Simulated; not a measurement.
Problem. Monolayer Ge (P2/m in the vacuum cell, 6 atoms; a buckled biphenylene-type net of four-, six- and eight-membered rings, each Ge with 3 neighbours) is relaxed with the unnamed program at the PBE level (PAW). What in-plane lattice and thickness result?

Solution. a = 6.025 Å, b = 7.487 Å; 1.37 Å between the outermost nuclei.

Electronic character: metallic. Work function: 4.14 eV.

The layer was typed in or built on a layer type; whether it exists free-standing was not checked. The cell was relaxed with PBE under the symmetry of its start; whether a distortion lowers the energy is not shown.

Potentials: the later of the program's two PAW sets.
